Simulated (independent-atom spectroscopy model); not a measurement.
## X-ray fluorescence of La₃Co

Material: La₃Co, density 6.6 g/cm³ (from a DFT-relaxed cell). Calculated with the Sherman equation for a thick sample under monochromatic light: primary fluorescence only, ideal detector. Only a fixed set of main lines is modelled (Kα, Kβ; from Sc Lℓ, Lη, Lα, Lβ1-4,6,15, Lγ1-3; from Gd Mα and Mβ, which are rough), and Siegbahn partners within 80 eV are merged at their weighted mean. Lines under 1 keV or 0.3 % are left out.

Conditions: 40 keV photons, incidence 60°, take-off 40° from the surface.

```
energy (keV)  assignment  relative intensity  depth (μm)
       4.649    La Lα1,2                0.98         3.1
       5.042      La Lβ1                0.62         3.8
      33.034      La Kα2                53.9          39
      33.442      La Kα1               100.0          39
      37.720      La Kβ3                11.0          43
      37.801      La Kβ1                21.4          43
      38.728      La Kβ2                 7.1          44
```

The depth is the 1/e sampling depth of each line in this geometry.

No peak is listed for Co: its lines are not excited, lie outside the range or fall under the cut.
